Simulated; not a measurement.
**BN in P6₂22**

Space group P6₂22 (No. 180); a = b = 2.5952 Å, c = 5.7989 Å, α = β = 90.00°, γ = 120.00°

```
atom  site  symmetry       x       y       z
----  ----  --------  ------  ------  ------
B       3d       222  0.5000  0.0000  0.5000
N       3c       222  0.5000  0.0000  0.0000
```

**Question.** What layers does a cut along (100) meet, and what is the surface unit cell?

**Answer.** Surface mesh 2.595 Å × 5.799 Å, angle 90.0°, area 15.05 Å². The stacking repeats (up to a lateral shift) every 2.247 Å. Layers (atoms within 0.1 Å grouped), per mesh:

| layer | height (Å) | atoms | gap to next (Å) |
|---|---|---|---|
| 1 | 0.00 | B2 N2 | 1.12 |
| 2 | 1.12 | B N | 1.12 |

Cell and atoms are relaxed ones (PBE+D3(BJ), not spin-polarised). The cell is a decorated prototype, which may or may not be a known phase. Analysis: spglib and pymatgen, 0.01 Å.
